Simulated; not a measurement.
GaN (rock salt, Fm-3m) at seven volumes, plane-wave PAW PBE, scaled uniformly. One row is withheld.

```
V (Å³/atom)  P (GPa)
-----------  -------
8.844              ?
9.136          14.97
9.428           6.86
9.719           0.00
10.011         -5.78
10.302        -10.66
10.594        -14.76
```

Fit the shown pressures and predict the withheld one.

P = (3/2)B₀(x^(7/2) − x^(5/2))[1 + (3/4)(B′ − 4)(x − 1)] with x = (V₀/V)^(2/3). Least squares on the six rows gives V₀ = 9.719 Å³/atom, B₀ = 209 GPa, B′ = 4.66. At V = 8.844, x = 1.0649 and P = 24.58 GPa. The run itself gave 24.58 GPa.

This is a known high-pressure phase of the composition, computed here at zero pressure and temperature. The PBE relaxation kept the symmetry of its start; phonons on a q-mesh show no instability.

Potentials: the later of the program's two PAW sets.
